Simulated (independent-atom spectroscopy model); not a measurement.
Simulated characterisation of MnSbSe₂I

Density 5.645 g/cm³ (from a cell in the Crystallography Open Database); formula mass 462 g/mol; mass fractions Mn 11.9 %, Sb 26.4 %, Se 34.2 %, I 27.5 %.

**Photon attenuation.** Computed as the mass-weighted sum of elemental attenuation coefficients from the Elam tables.

```
hν (keV)  μ/ρ (cm²/g)  half-value layer (mm)  photo (%)  coherent (%)  incoherent (%)
    1.97         2327               0.000528       99.7           0.3             0.0
    4.21        488.2                0.00251       99.1           0.9             0.0
   8.048        206.8                0.00594       98.7           1.3             0.0
      15        69.46                 0.0177       97.8           2.0             0.1
   17.48        46.19                 0.0266       97.3           2.6             0.2
      40        14.26                 0.0861       96.7           2.6             0.8
      50        7.870                  0.156       95.3           3.3             1.5
   59.54        4.925                  0.249       93.7           3.9             2.4
     125       0.7207                   1.70       77.2           7.4            15.4
     200       0.2661                   4.61       53.8           8.4            37.7
```

**X-ray optical constants.** Calculated from Henke scattering factors for independent atoms, n = 1 − δ + iβ; rough below about 100 eV and near edges. The attenuation length counts photoabsorption alone, and no critical angle is given where β exceeds 0.3 δ.

| hν (eV) | δ | β | attenuation length (μm) | critical angle (°) |
| --- | --- | --- | --- | --- |
| 90.8 | 2.400e-02 | 4.346e-02 | 0.0250 | – |
| 91.84 | 2.460e-02 | 4.262e-02 | 0.0252 | – |
| 114 | 2.938e-02 | 2.281e-02 | 0.0379 | – |
| 183.3 | 1.067e-02 | 6.394e-03 | 0.0842 | – |
| 392.4 | 3.068e-03 | 1.359e-03 | 0.185 | – |
| 433 | 2.498e-03 | 1.040e-03 | 0.219 | – |
| 676.8 | 1.182e-03 | 1.040e-03 | 0.140 | – |
| 2984.3 | 1.059e-04 | 1.552e-05 | 2.13 | 0.834 |
| 4050 | 5.458e-05 | 5.109e-06 | 4.77 | 0.599 |
| 12398.4 | 6.288e-06 | 2.802e-07 | 28.4 | 0.203 |

The total electron density is 1.45 per Å³.

**Photoelectron survey.** Peak areas are calculated for a homogeneous solid (computed cross sections, dipole angular factors, TPP-2M paths, tabulated binding energies of the elements, no chemical shifts). The TPP-2M gap parameter is set to 0, which shortens the paths if the solid is an insulator. At this photon energy non-dipole terms are ignored and TPP-2M is extrapolated. Listed are full shells bound by more than 14 eV, with kinetic energy above 150 eV and area above 1 % of the strongest (a doublet is listed only if both partners pass the cuts on binding and kinetic energy, and then whole if its stronger partner passes 1 %); Auger lines and the 2s levels of N, O and F are left out, and shallow levels are bands in real solids.

Conditions: photon energy 5414.7 eV, 90° between source and analyser.

```tsv
binding energy (eV)	assignment	relative intensity
32.1	Sb 4d5/2	2.3
33.3	Sb 4d3/2	1.7
47.2	Mn 3p	2.1
48.9	I 4d5/2	3.3
50.6	I 4d3/2	2.4
54.6	Se 3d5/2	1.4
55.5	Se 3d3/2	0.98
82.3	Mn 3s	3.2
95.6	Sb 4p	12.7
123.0	I 4p	15.4
153.2	Sb 4s	5.9
160.7	Se 3p3/2	13.8
166.5	Se 3p1/2	7.5
186.0	I 4s	6.8
229.6	Se 3s	16.8
528.2	Sb 3d5/2	15.4
537.5	Sb 3d3/2	11.1
619.3	I 3d5/2	19.6
630.8	I 3d3/2	14.2
638.7	Mn 2p3/2	10.3
649.9	Mn 2p1/2	5.5
766.4	Sb 3p3/2	40.4
769.1	Mn 2s	20.4
812.7	Sb 3p1/2	22.0
875.0	I 3p3/2	46.0
931.0	I 3p1/2	25.0
940.0	Sb 3s	24.2
1072.0	I 3s	26.2
1433.9	Se 2p3/2	85.9
1474.3	Se 2p1/2	46.1
1652.0	Se 2s	80.5
4132.0	Sb 2p3/2	100.0
4380.0	Sb 2p1/2	46.7
4557.0	I 2p3/2	84.3
4698.0	Sb 2s	25.5
4852.0	I 2p1/2	33.9
5188.0	I 2s	12.5
```

**Electron-excited X-ray lines.** Line intensities are computed for a thin foil, without absorption or detector efficiency. Only a fixed set of main lines is modelled (Kα, Kβ; from Sc Lℓ, Lη, Lα, Lβ1-4,6,15, Lγ1-3; from Gd Mα and Mβ, which are rough), and Siegbahn partners within 80 eV are merged at their weighted mean. Lines under 0.5 % are left out.

Conditions: 200 keV beam, spectrum up to 20 keV.

Peaks as energy (keV) (assignment, relative intensity): 0.556 (Mn Lℓ, 4.3), 0.568 (Mn Lη, 1.2), 0.637 (Mn Lα1,2, 32.1), 0.648 (Mn Lβ1, 9.9), 0.720 (Mn Lβ3,4, 2.0), 1.204 (Se Lℓ, 4.5), 1.245 (Se Lη, 1.7), 1.379 (Se Lα1,2, 100.0), 1.419 (Se Lβ1, 42.8), 1.490 (Se Lβ3,4, 5.9), 3.188 (Sb Lℓ, 2.0), 3.437 (Sb Lη, 0.66), 3.485 (I Lℓ, 1.7), 3.604 (Sb Lα1,2, 52.6), 3.780 (I Lη, 0.58), 3.844 (Sb Lβ1, 23.0), 3.915 (Sb Lβ3,4, 8.8), 3.936 (I Lα1,2, 45.3), 4.101 (Sb Lβ2,15, 6.6), 4.221 (I Lβ1, 20.4), 4.292 (I Lβ3,4, 8.4), 4.349 (Sb Lγ1, 3.0), 4.508 (I Lβ2,15, 6.3), 4.600 (Sb Lγ2,3, 1.8), 4.803 (I Lγ1, 2.9), 5.065 (I Lγ2,3, 1.8), 5.895 (Mn Kα1,2, 50.8), 6.490 (Mn Kβ1,3, 6.8), 11.208 (Se Kα1,2, 75.6), 12.494 (Se Kβ1,3, 11.3), 12.652 (Se Kβ2, 0.62).
